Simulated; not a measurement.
Ag5Pb2O6:
```yaml
crystal:
  lattice:
    - [5.95037, 0.00000, 0.00000]
    - [-2.97519, 5.15317, 0.00000]
    - [0.00000, 0.00000, 6.46383]
  atoms:
    - { symbol: Ag, position: [0.00000, 0.00000, 0.22581] }
    - { symbol: Ag, position: [0.00000, 0.00000, 0.77419] }
    - { symbol: Ag, position: [0.00000, 0.50000, 0.00000] }
    - { symbol: Ag, position: [0.50000, 0.50000, 0.00000] }
    - { symbol: Ag, position: [0.50000, 0.00000, 0.00000] }
    - { symbol: Pb, position: [0.66667, 0.33333, 0.50000] }
    - { symbol: Pb, position: [0.33333, 0.66667, 0.50000] }
    - { symbol: O, position: [0.62182, 0.62182, 0.30855] }
    - { symbol: O, position: [0.37818, 0.37818, 0.69145] }
    - { symbol: O, position: [0.37818, 0.00000, 0.30855] }
    - { symbol: O, position: [0.62182, 0.00000, 0.69145] }
    - { symbol: O, position: [0.00000, 0.37818, 0.30855] }
    - { symbol: O, position: [0.00000, 0.62182, 0.69145] }
```

Relaxed with r²SCAN. Special points in fractions of this cell's reciprocal vectors: Γ (0.000, 0.000, 0.000); M (0.500, 0.000, 0.000); K (0.333, 0.333, 0.000); A (0.000, 0.000, 0.500); L (0.500, 0.000, 0.500); H (0.333, 0.333, 0.500); H2 (0.333, 0.333, -0.500).

Q: List the band energies nearest the Fermi level at these points for the unnamed program at the r²SCAN level (PAW).

A: In eV from the Fermi level; about four levels below and three above (degenerate sets whole), none deeper than 8.9 eV; points with the same levels are listed once.

| k | below | above |
|---|---|---|
| Γ | -1.65 -1.65 -1.30 -1.30 | 0.86 2.43 2.74 |
| M | -2.11 -1.98 -1.83 -1.30 | 0.22 0.30 1.63 |
| K | -1.99 -1.99 -1.72 -1.72 -1.64 | 0.58 0.58 0.75 |
| A | -1.72 -1.72 -1.13 -1.13 -0.85 | 1.19 1.80 2.66 |
| L | -2.18 -1.74 -1.66 -1.40 | 0.76 0.94 1.15 |
| H | -2.00 -2.00 -1.91 -1.71 -1.71 | 0.89 0.97 0.97 |

Space group P-31m. The first step of the workflow began from a Materials Project structure, measured or hypothetical; the Crystallography Open Database files this formula in space group No. 162, but the cells were not matched. Its standing as an ambient phase is unchecked. The cell was relaxed with r²SCAN under the symmetry of its start; its stability against distortions is not shown here. No spin polarisation was allowed. With an odd number of electrons in the cell and no spin polarisation, the count alone makes it a metal. Spin–orbit coupling is left out wherever it is not named.

Potentials: the later of the program's two PAW sets.
